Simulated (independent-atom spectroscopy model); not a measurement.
Simulated ion backscattering from a thin film (Rutherford cross sections with L'Ecuyer screening, mean atomic weights, no energy loss or resonances); ideal resolution, and atoms about as light as the ion give no peak. Conditions: 0.3 MeV ¹H ions, scattering angle 150°.

Q: Which composition gives this spectrum?

| energy (keV) | relative intensity |
| --- | --- |
| 266.8 | 100.0 |
| 277.3 | 94.3 |
| 282.8 | 32.6 |

In this model the signal per atom, relative to the largest, is 0.306 for the peak at 266.8, 0.578 for the peak at 277.3, 1.00 for the peak at 282.8.

A. Ti₅CuS₁₀
B. TiCu₄S₄
C. Ti₂CuS₄
D. Ti₈Cu₃S₁₆

A: A. Assignments: 266.8 S, 277.3 Ti, 282.8 Cu. Intensity over signal per atom gives S 100.0/0.306 ≈ 330, Ti 94.3/0.578 ≈ 160, Cu 32.6/1.00 ≈ 33, in the ratio 10 : 5 : 1.
